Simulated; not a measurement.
Ag:
Space group P6/mmm (No. 191); a = b = 2.780 Å, c = 2.705 Å, α = β = 90.00°, γ = 120.00°

| atom | site | symmetry | x | y | z |
|---|---|---|---|---|---|
| Ag | 1a | 6/mmm | 0.0000 | 0.0000 | 0.0000 |

Relaxed at zero pressure with PBEsol (plane waves, PAW).

Problem. The volume is lowered by 3 % and shape and atoms relax at that volume. What pressure results, and how do the axes share the change?

Solution. 3.3 GPa; a -1.0 %, b -1.0 %, c -1.1 %; the energy rises by 5 meV/atom.

Problem. Give the new structure.

Solution. 
Space group P6/mmm (No. 191); a = b = 2.754 Å, c = 2.675 Å, α = β = 90.00°, γ = 120.00°

| atom | site | symmetry | x | y | z |
|---|---|---|---|---|---|
| Ag | 1a | 6/mmm | 0.0000 | 0.0000 | 0.0000 |

The phase is kept; no other phase was compared at this pressure.

The start of the workflow was typed in or built on a structure type; neither database checked (COD, Materials Project) lists it. It is not the phase usual at ambient conditions (space group No. 225). The PBEsol relaxation kept the symmetry of its start. At this level the phase is mechanically unstable. The run is not spin-polarised. Axis ratios of metals converge slowly with the k-mesh, so a and c are less sure than the volume.

Potentials: the earlier of the program's two PAW sets. The files were generated under PBE; for other functionals the program regenerates the frozen cores, and for LDA and PBEsol the local potential too.
